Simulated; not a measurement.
An input:

Input:
```yaml
crystal:
  lattice:
    - [2.8814160937, 0.0, 0.0]
    - [0.0, 2.8814160937, 0.0]
    - [0.0, 0.0, 2.8814160937]
  atoms:
    - { symbol: Cd, position: [0.0, 0.0, 0.0] }
    - { symbol: O, position: [0.5, 0.5, 0.5] }
kpoints:
  mp_grid: { grid: [14, 14, 14] }
  band_path:
    path:
      - [[0.0, 0.0, 0.0], [0.0, 0.5, 0.0], [0.5, 0.5, 0.0], [0.0, 0.0, 0.0], [0.5, 0.5, 0.5], [0.0, 0.5, 0.0]]  # Γ-X-M-Γ-R-X
      - [[0.5, 0.5, 0.5], [0.5, 0.5, 0.0]]  # R-M
    npoints: 18
basis: { xc_grid: 2 }
hamiltonian:
  xc: pbesol
  pseudopotentials: { paw: { folder: ./paw }, kind: paw }
scf:
  n_extra_bands: 8
  convergence: { dr2_threshold: 0.0000000001 }
  occupations: { method: gaussian, width: 0.05 }
checkpoint: { write: metal.run }
output:
  forces: true
  stress: true
  eigenvalues: true
  cutoff_correction: 700 eV
  dos:
    e_range: [-15.0, 12.0]
    de: 0.05
    nscf_kmesh: { grid: [21, 21, 21] }
    projected: { site_lists: { cell: [Cd, O] } }
```

How many symmetry operations and irreducible k-points will the run report?

48 operations, 120 of 2744 k-points.

With a cutoff of 420 eV, how many plane waves at Γ?

461.

It took about 19 core-seconds (a rough figure) on shared server cores.

Space group Pm-3m (CsCl type). The start of the workflow was typed in or built on a structure type; neither database checked (COD, Materials Project) lists it. It is not the phase usual at ambient conditions (space group No. 225). The PBEsol relaxation kept the symmetry of its start. At this level the phase is mechanically unstable.

Potentials: the earlier of the program's two PAW sets. The files were generated under PBE; for other functionals the program regenerates the frozen cores, and for LDA and PBEsol the local potential too.

The program is a plane-wave DFT code.
